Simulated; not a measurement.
Si:
```xyz
4
Lattice="3.8252 0.0000 0.0000 -1.9126 3.3127 0.0000 0.0000 0.0000 6.3235" Properties=species:S:1:pos:R:3 pbc="T T T"
Si     0.0000     2.2085     0.3983
Si     1.9126     1.1042     5.9253
Si     1.9126     1.1042     3.5600
Si     0.0000     2.2085     2.7635
```

Relaxed with PBEsol. Special points in fractions of this cell's reciprocal vectors: Γ (0.000, 0.000, 0.000); M (0.500, 0.000, 0.000); K (0.333, 0.333, 0.000); A (0.000, 0.000, 0.500); L (0.500, 0.000, 0.500); H (0.333, 0.333, 0.500).

List the band energies nearest the valence-band maximum at these points for PBEsol (plane waves, PAW).

In eV from the valence-band maximum; about four levels below and three above (degenerate sets whole), none deeper than 8.9 eV; points with the same levels are listed once.

```
k                        below                          above
-  ---------------------------  -----------------------------
Γ  -1.53 -1.53 -0.36 0.00 0.00                 0.97 1.95 1.95
M      -4.73 -3.09 -3.06 -1.45                 0.30 2.28 2.89
K      -5.28 -3.64 -3.64 -3.39            0.69 5.29 5.35 5.35
A      -0.94 -0.94 -0.94 -0.94  1.75 1.75 2.93 2.93 2.93 2.93
L      -2.48 -2.48 -2.45 -2.45            0.82 0.82 1.56 1.56
H      -4.56 -4.56 -2.01 -2.01            1.48 1.48 3.50 3.50
```

Space group P6_3/mmc. The workflow started from a Materials Project entry (that database holds measured and hypothetical structures alike); the Crystallography Open Database copy checked does not list it. It is not the phase usual at ambient conditions (space group No. 227). The PBEsol relaxation kept the symmetry of its start; whether a distortion lowers the energy is not shown.

Potentials: the earlier of the program's two PAW sets. The files were generated under PBE; for other functionals the program regenerates the frozen cores, and for LDA and PBEsol the local potential too.
